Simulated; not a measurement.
Co (dhcp (α-La type)), relaxed with PBE (plane waves, PAW): a = b = 2.495 Å, c = 8.083 Å, α = β = 90.00°, γ = 120.00°.

- spin order and moments (μB): ferromagnetic; net 1.64 per atom; largest site about 1.7

Problem. The same phase is relaxed and computed with r²SCAN+D4 in the same code. What are the cell and these values now?

Solution. a = b = 2.4652 Å, c = 8.0507 Å, α = β = 90.00°, γ = 120.00°.

- spin order and moments (μB): ferromagnetic; net 1.78 per atom; largest site about 1.9

Spin orders computed, not proven ground states: Co, dhcp (α-La type) with PBE ferromagnetic; Co, dhcp (α-La type) with r²SCAN+D4 ferromagnetic. Not the usual ambient phase: Co, dhcp (α-La type). All cells were relaxed under the symmetry of their starts (and spin orders); stability against distortions was not tested throughout.

Potentials: the later of the program's two PAW sets.

The program is a plane-wave DFT code.
